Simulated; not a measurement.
Problem. Each is relaxed and computed with PBEsol (plane waves, PAW). Which is the only one with a gap?
(A) NbP, P-6m2 (Nb on 1a, P on 1f)
(B) KCd4P3, R-3m (Pearson symbol hR8)
(C) EuSnP, P4/nmm (P on 2c, Eu on 2c, Sn on 2c)
(D) NbPO5, P4/nmm (Nb on 2c, P on 2b, O on 8i, O on 2c)

Solution. D, NbPO5, P4/nmm (Nb on 2c, P on 2b, O on 8i, O on 2c). NbPO5: gap 3.28 eV (indirect); EuSnP: metal; NbP: metal; KCd4P3: metal. Caveat: open 4f shells can settle in a state that is not the lowest. Spin orders computed, not proven ground states: EuSnP, P4/nmm (P on 2c, Eu on 2c, Sn on 2c) ferromagnetic. Constructed cells (a structure type filled with these elements, in neither database checked): NbP, P-6m2 (Nb on 1a, P on 1f). Standing as an ambient phase not checked: NbPO5, P4/nmm (Nb on 2c, P on 2b, O on 8i, O on 2c); EuSnP, P4/nmm (P on 2c, Eu on 2c, Sn on 2c); KCd4P3, R-3m (Pearson symbol hR8). All cells were relaxed under the symmetry of their starts (and spin orders); stability against distortions was not tested throughout. Rows with no word on spin ran without spin polarisation. No Hubbard U is applied. Scalar-relativistic: spin–orbit coupling is off unless named, which matters more the heavier the elements.

Potentials: the later of the program's two PAW sets.
